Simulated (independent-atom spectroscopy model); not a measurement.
Simulated: specular X-ray reflectivity by Parratt recursion with Névot-Croce roughness and Henke factors; no beam divergence or background; θ is the grazing angle of incidence, not 2θ. Photon energy 10000 eV (λ = 1.2398 Å).

Question: A film of GaP lies on GaAs (density 5.32 g/cm³, roughness 0.64 nm). What thickness, density and surface roughness give this curve?

```
θ (°)  log₁₀ R
 0.08    -0.01
 0.11    -0.01
 0.14    -0.01
 0.17    -0.02
  0.2    -0.04
 0.23    -0.37
 0.26    -0.76
 0.29    -1.90
 0.32    -1.48
 0.35    -1.82
 0.38    -2.50
 0.41    -2.22
 0.44    -2.29
 0.47    -2.84
  0.5    -3.02
 0.53    -2.77
 0.56    -2.97
 0.59    -3.57
 0.62    -3.49
 0.65    -3.30
 0.68    -3.55
 0.71    -4.20
 0.74    -3.97
 0.77    -3.79
  0.8    -4.08
 0.83    -4.82
 0.86    -4.46
 0.89    -4.26
 0.92    -4.56
 0.95    -5.45
 0.98    -4.95
 1.01    -4.72
 1.04    -5.03
 1.07    -6.14
  1.1    -5.47
 1.13    -5.18
 1.16    -5.47
 1.19    -6.82
 1.22    -5.99
 1.25    -5.64
```

Answer: The curve was made with thickness 28.7 nm, density 4.09 g/cm³ and roughness 0.97 nm. In a fit the fringe spacing fixes the thickness, the fringe contrast the density (the film is lighter than the substrate, whose critical angle can dominate), and the decay at high angle the roughness. Three successive clear minima on this grid, from 0.95° to 1.19°, give λ/(2Δsin θ) ≈ 30 nm without a refraction correction.
